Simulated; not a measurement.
CoZrS2 (C2/m), relaxed with r²SCAN+D4 (plane waves, PAW): a = 6.102 Å, b = 3.534 Å, c = 5.886 Å, α = 90.00°, β = 90.06°, γ = 90.00°.

```
Quantity                                                                           Result
---------------------------  ------------------------------------------------------------
ΔH_f (eV/atom)                                                                      -1.25
spin order and moments (μB)  antiferromagnetic; net 0.00 per atom; largest site about 1.7
```

Question: The same phase is relaxed and computed with PBE+D3(BJ) in the same code. What are the cell and these values now?

Answer: a = 5.913 Å, b = 3.423 Å, c = 5.806 Å, α = γ = 90.00°, β = 90.04°.

- ΔH_f (eV/atom): -1.15
- spin order and moments (μB): antiferromagnetic; net 0.00 per atom; largest site about 0.8

Spin orders computed, not proven ground states: CoZrS2, C2/m (S on 4i, Zr on 2c, Co on 2a) with r²SCAN+D4 antiferromagnetic; CoZrS2, C2/m (S on 4i, Zr on 2c, Co on 2a) with PBE+D3(BJ) antiferromagnetic. Constructed cells (a structure type filled with these elements, in neither database checked): CoZrS2, C2/m (S on 4i, Zr on 2c, Co on 2a). All cells were relaxed under the symmetry of their starts (and spin orders); stability against distortions was not tested throughout. Spin–orbit coupling is left out wherever it is not named.

Potentials: the later of the program's two PAW sets.

The program is a plane-wave DFT code.

Formation energies count from the lowest solids of the elements computed at the same level, not from gases.
